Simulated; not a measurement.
Input, command and steps of a relaxation.

```yaml
crystal:
  lattice:
    - [4.0746007633, 0.0, 0.0]
    - [-2.0373003816, 3.6651268862, 0.0]
    - [0.0, 0.0, 2.6820315918]
  atoms:
    - { symbol: Li, position: [0.3343853244, 0.6686257891, 0.5] }
    - { symbol: Li, position: [0.6656146756, 0.3313742109, 0.5] }
    - { symbol: Pd, position: [0.0, 0.0, 0.0] }
basis:
  ecutwfc: 420
kpoints:
  mp_grid: { grid: [12, 12, 20] }
hamiltonian:
  xc: pbesol
scf:
  occupations: { method: gaussian, width: 0.1 }
output:
  forces: true
  stress: true
  eigenvalues: true
relax:
  adjacent_minimum: "off"
  f_tol: 0.008
  max_steps: 40
  cell: { stress_tol: 0.015, fix: [a, angles] }
```

```bash
dft run input.yaml --threads 1 --pin off --max-ram 2560MiB --backend cpu --events-out ev --progress --plain --runs-dir out
```

All numbers below come from DFT PBEsol, scalar-relativistic, plane waves, PAW.

Of 5 frames 4 are shown, positions in Å and forces in eV/Å; the SCF threshold varies from step to step. Steps run on the plane waves of an earlier cell, with a Pulay correction in the pressure. The basis is chosen afresh for the last frame, the zero of the energies, and at times for earlier ones too; energy and pressure can step there, also at an unchanged geometry. Where two frames share a geometry here, they differ by under 2 meV/atom and 0.3 GPa.

```xyz
3
Lattice="4.0746 0.0000 0.0000 -2.0373 3.6651 0.0000 0.0000 0.0000 2.6820" Properties=species:S:1:pos:R:3:forces:R:3 pbc="T T T" step=1 free_energy_over_end_meV_per_atom=0.17 pressure_GPa=0.68
Li    0.0003    2.4506    1.3410   -0.0019    0.0348    0.0000
Li    2.0370    1.2145    1.3410    0.0019   -0.0348    0.0000
Pd    0.0000    0.0000    0.0000    0.0000    0.0000    0.0000
3
Lattice="4.0746 -0.0026 0.0000 -2.0396 3.6748 0.0000 0.0000 0.0000 2.6756" Properties=species:S:1:pos:R:3:forces:R:3 pbc="T T T" step=2 free_energy_over_end_meV_per_atom=0.02 pressure_GPa=0.77
Li   -0.0014    2.4622    1.3378    0.0013    0.0034    0.0000
Li    2.0364    1.2100    1.3378   -0.0013   -0.0034    0.0000
Pd    0.0000    0.0000    0.0000    0.0000    0.0000    0.0000
3
Lattice="4.0746 -0.0052 0.0000 -2.0419 3.6844 0.0000 0.0000 0.0000 2.6760" Properties=species:S:1:pos:R:3:forces:R:3 pbc="T T T" step=3 free_energy_over_end_meV_per_atom=0.00 pressure_GPa=0.65
Li   -0.0023    2.4696    1.3380   -0.0001   -0.0016    0.0000
Li    2.0350    1.2097    1.3380    0.0001    0.0016    0.0000
Pd    0.0000    0.0000    0.0000    0.0000    0.0000    0.0000
3
Lattice="4.0746 -0.0053 0.0000 -2.0421 3.6851 0.0000 0.0000 0.0000 2.6756" Properties=species:S:1:pos:R:3:forces:R:3 pbc="T T T" step=5 free_energy_over_end_meV_per_atom=0.00 pressure_GPa=0.66
Li   -0.0024    2.4698    1.3378    0.0000    0.0000    0.0000
Li    2.0349    1.2100    1.3378    0.0000    0.0000    0.0000
Pd    0.0000    0.0000    0.0000    0.0000    0.0000    0.0000
```

It took 120 s on 1 thread of Arm Neoverse V2, on a shared host, peak memory 0.79 GiB.